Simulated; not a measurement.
GeP$_{3}$ (space group R-3m)

```xyz
16
Lattice="7.0081 4.0461 6.2595 0.0000 4.0461 6.2595 0.0000 -4.0461 3.1298" Properties=species:S:1:pos:R:3 pbc="T T T"
Ge     7.0081     4.0461    13.1754
Ge     3.5041     2.0231    10.0457
Ge     7.0081     4.0461     8.7329
Ge     3.5041     2.0231     5.6032
P      7.0081     1.9255     9.9500
P      3.5041    -0.0976     6.8203
P      7.0081     6.1668    11.9583
P      3.5041     4.1437     8.8286
P      1.8365     1.0603     3.6905
P      5.3406     3.0834     6.8203
P      5.1716     2.9858    11.9583
P      1.6675     0.9627     8.8286
P      5.1716     5.1065     9.9500
P      1.6675     3.0834     6.8203
P      1.8365    -1.0603     5.6988
P      5.3406     0.9627     8.8286
```

The atoms are displaced by Q × the pattern below (from a DFPT mode at F = (0.5, 0.5, 0.0), largest move 1; Q in Å), at fixed cell. (q is in reciprocal vectors of the primitive cell; the cell shown is doubled to hold the pattern.)

| atom | x | y | z |
|---|---|---|---|
| Ge1 | -0.014 | 0.000 | 0.000 |
| Ge2 | 0.014 | 0.000 | 0.000 |
| Ge3 | -0.014 | 0.000 | 0.000 |
| Ge4 | 0.014 | 0.000 | 0.000 |
| P5 | 1.000 | 0.000 | 0.000 |
| P6 | -1.000 | 0.000 | 0.000 |
| P7 | 1.000 | 0.000 | 0.000 |
| P8 | -1.000 | 0.000 | 0.000 |
| P9 | 0.460 | -0.163 | -0.366 |
| P10 | -0.460 | 0.163 | 0.366 |
| P11 | 0.460 | -0.163 | -0.366 |
| P12 | -0.460 | 0.163 | 0.366 |
| P13 | 0.460 | 0.163 | 0.366 |
| P14 | -0.460 | -0.163 | -0.366 |
| P15 | 0.460 | 0.163 | 0.366 |
| P16 | -0.460 | -0.163 | -0.366 |

Computed with LDA (plane waves to 420 eV, PAW, scalar-relativistic). k mesh 9×9×9 (Γ-centred), Fermi-Dirac smearing 0.05 eV. With partly filled bands, energies and forces of such displacements shift with the k mesh and the smearing. GeP3 was relaxed with its symmetry unable to fall.

At one point of the scan the forces (eV/Å) are:

```tsv
atom	Fx	Fy	Fz
Ge1	0.066	-0.021	-0.009
Ge2	-0.066	-0.021	-0.009
Ge3	0.066	0.021	0.009
Ge4	-0.066	0.021	0.009
P5	-2.781	0.734	0.832
P6	2.781	0.734	0.832
P7	-2.781	-0.734	-0.832
P8	2.781	-0.734	-0.832
P9	-1.848	0.908	1.418
P10	0.724	-0.124	-0.684
P11	-0.724	0.124	0.684
P12	1.848	-0.908	-1.418
P13	-0.724	-0.124	-0.684
P14	1.848	0.908	1.418
P15	-1.848	-0.908	-1.418
P16	0.724	0.124	0.684
```

**Question.** Which point is it?
(A) Q = 0.030 Å
(B) Q = 0.090 Å
(C) Q = 0.150 Å
(D) Q = 0.180 Å

**Answer.** C, Q = 0.150 Å

(For displaced atoms, the force is minus the slope of the energy, and its curvature is a force constant, which sets phonon frequencies.)
